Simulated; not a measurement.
### Question
TaS₂ in space group P6_3/mmc (No. 194; Ta on 2c, S on 4f) is relaxed with the unnamed program at the PBE level (PAW). What lattice parameters of the conventional cell result?

### Answer
a = 3.341 Å, c = 13.987 Å.

### Question
Give the free coordinates with the occupied sites.

### Answer
In one choice of origin and axes:

```csv
atom,site,symmetry,x,y,z
Ta,2c,-6m2,0.3333,0.6667,0.2500
S,4f,3m.,0.6667,0.3333,0.1383
```

### Question
Is it a metal or does it have a gap at this level?

### Answer
No gap at this level.

A made-up cell: these elements were put on the sites of a structure type; the Crystallography Open Database files this formula in space group No. 194, but the cells were not matched. It is not the phase usual at ambient conditions (space group No. 164). The PBE relaxation kept the symmetry of its start; its stability against distortions is not shown here. No spin polarisation was allowed. The volume moved by 24 % from the start of the relaxation. A crystal of weakly bound layers computed without a dispersion correction: the cell and the soft elastic constants depend strongly on that. Scalar-relativistic: spin–orbit coupling is off unless named, which matters more the heavier the elements.

Potentials: the later of the program's two PAW sets.
